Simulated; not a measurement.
antiAuCu3-structured Ac3Sn

Computed with an electronic-structure code (plane waves, PAW, 600 eV cutoff): PBEsol, scalar-relativistic, no spin polarisation, Γ-centred 6×6×6 mesh, 0.05 eV Gaussian smearing. The datasets are the program's generated set soft_2.

```
Ac Sn
1.0
     5.21510    0.00000    0.00000
     0.00000    5.21510    0.00000
     0.00000    0.00000    5.21510
Ac Sn
3 1
Cartesian
  0.0000 2.6075 2.6075
  2.6075 2.6075 0.0000
  2.6075 0.0000 2.6075
  0.0000 0.0000 0.0000
```

The start was a prototype's sites filled with these elements, not a measured cell.

The cell above was scaled in volume, its shape and atoms being fixed by the lattice's symmetry. Energies are counted from the cell above.

```csv
V (Å³/atom),ΔE (meV/atom),P from the stress (GPa)
34.041,7.61,1.77
34.750,1.85,0.85
35.459,0.00,0.00
36.168,1.80,-0.77
36.877,6.83,-1.45
```

Question: Do the energies and the pressures agree? Compare −ΔE/ΔV between neighbouring points (1 meV/Å³ = 0.1602 GPa) with the mean of their pressures.

Answer: 
| interval (Å³/atom) | −ΔE/ΔV (GPa) | mean P (GPa) |
| --- | --- | --- |
| 34.04 to 34.75 | 1.3 | 1.3 |
| 34.75 to 35.46 | 0.4 | 0.4 |
| 35.46 to 36.17 | -0.4 | -0.4 |
| 36.17 to 36.88 | -1.1 | -1.1 |
They differ by 0.02 GPa at most.

Question: What do the two routes give for V0, B0 and B0′?

Answer: A third-order Birch–Murnaghan fit of the energies: V0 = 35.45 Å³/atom, B0 = 41 GPa, B0′ = 3.9. A polynomial of P in ln V, with B = −dP/d ln V at P = 0: V0 = 35.46 Å³/atom, B0 = 40 GPa, B0′ = 3.8.

B0·V0 = 40.6 GPa × 35.45 Å³ = 8.98 eV/atom sets the scale: near the minimum ΔE ≈ ½ B0 V0 x², with x = V/V0 − 1, and a pressure of 0.4 GPa squeezes the volume by about 1 %. At the ends of the curve: x = −4.0 % predicts 7.1 meV/atom and the run gives 7.6; x = +4.0 % predicts 7.3 meV/atom and the run gives 6.8. The lopsidedness is anharmonic: atoms resist being pushed together more than being pulled apart.

These numbers lack spin–orbit coupling. The run is a metal.

Time and hardware: 5 of the runs behind this (PBEsol single point; inputs of 4 atoms) needed 5.1 to 19 s of wall time each (median 5.2 s), on 4 threads (processor not recorded). The program was a development build.
